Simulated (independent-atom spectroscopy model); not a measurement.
## Cs₄PbCl₆: photoelectron survey

Material: Cs₄PbCl₆, density 3.723 g/cm³ (from a DFT-relaxed cell). Peak areas are calculated for a homogeneous solid (computed cross sections, dipole angular factors, TPP-2M paths, tabulated binding energies of the elements, no chemical shifts). The TPP-2M gap parameter is set to 0, which shortens the paths if the solid is an insulator. Listed are full shells bound by more than 14 eV, with kinetic energy above 150 eV and area above 1 % of the strongest (a doublet is listed only if both partners pass the cuts on binding and kinetic energy, and then whole if its stronger partner passes 1 %); Auger lines and the 2s levels of N, O and F are left out, and shallow levels are bands in real solids.

Input settings:

```yaml
task: "xps"
elements: ["Cs", "Pb", "Cl"]
counts: [4, 1, 6]
density: 3.723   # g/cm^3
photon_energy: 1486.7   # eV
source_analyser_angle: 54.7   # deg
valence_electrons: 50
tpp_gap_parameter: 0.0   # eV
```

Conditions: photon energy 1486.7 eV, 54.7° between source and analyser.

Peaks as binding energy (eV) (assignment, relative intensity): 18.0 (Cl 3s, 1.9), 18.1 (Pb 5d5/2, 2.8), 20.7 (Pb 5d3/2, 2.0), 22.7 (Cs 5s, 1.3), 77.5 (Cs 4d5/2, 21.2), 79.8 (Cs 4d3/2, 14.7), 83.3 (Pb 5p3/2, 2.3), 106.4 (Pb 5p1/2, 0.89), 136.9 (Pb 4f7/2, 20.9), 141.7 (Pb 4f5/2, 16.4), 161.3 (Cs 4p3/2, 16.7), 172.4 (Cs 4p1/2, 8.2), 200.0 (Cl 2p3/2, 14.3), 202.0 (Cl 2p1/2, 7.3), 232.3 (Cs 4s, 6.7), 270.0 (Cl 2s, 15.6), 412.2 (Pb 4d5/2, 18.1), 434.3 (Pb 4d3/2, 12.1), 643.5 (Pb 4p3/2, 7.4), 726.6 (Cs 3d5/2, 100.0), 740.5 (Cs 3d3/2, 68.2), 761.9 (Pb 4p1/2, 2.2), 891.8 (Pb 4s, 1.8), 1003.0 (Cs 3p3/2, 35.6), 1071.0 (Cs 3p1/2, 14.9), 1211.0 (Cs 3s, 7.9).
